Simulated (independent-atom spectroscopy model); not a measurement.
# X-ray reflectivity of Nb₂O₅ / Al / CoSi₂ / Al₂O₃ / SiO₂

Model calculation of the specular X-ray reflectivity by Parratt recursion with Névot-Croce roughness and Henke factors; no beam divergence or background; θ is the grazing angle of incidence, not 2θ. Photon energy 8047.8 eV; layers from the top.

```
layer  density (g/cm³)  thickness (nm)  roughness of its top (nm)
Nb₂O₅             4.43            31.9                       0.45
   Al             2.56            9.77                       0.12
CoSi₂             4.41            5.81                       0.19
Al₂O₃              3.6            18.6                       0.66
 SiO₂              2.2       substrate                       0.93
```

(θ (°), log₁₀ R): (0.060, -0.01), (0.070, -0.01), (0.080, -0.01), (0.090, -0.01), (0.100, -0.01), (0.110, -0.01), (0.120, -0.02), (0.130, -0.02), (0.140, -0.02), (0.150, -0.02), (0.160, -0.02), (0.170, -0.03), (0.180, -0.03), (0.190, -0.03), (0.200, -0.03), (0.210, -0.04), (0.220, -0.04), (0.230, -0.05), (0.240, -0.05), (0.250, -0.06), (0.260, -0.07), (0.270, -0.10), (0.280, -0.13), (0.290, -0.16), (0.300, -0.26), (0.310, -0.54), (0.320, -1.06), (0.330, -1.29), (0.340, -1.00), (0.350, -0.73), (0.360, -0.68), (0.370, -0.83), (0.380, -1.26), (0.390, -2.44), (0.400, -1.92), (0.410, -1.45), (0.420, -1.37), (0.430, -1.41), (0.440, -1.46), (0.450, -1.51)

The reflectivity stays below one half from 0.31° on. Away from its ends the grid shows 2 minima deeper than 0.02 in log₁₀ R, and log₁₀ R is -1.5 at 0.45°.
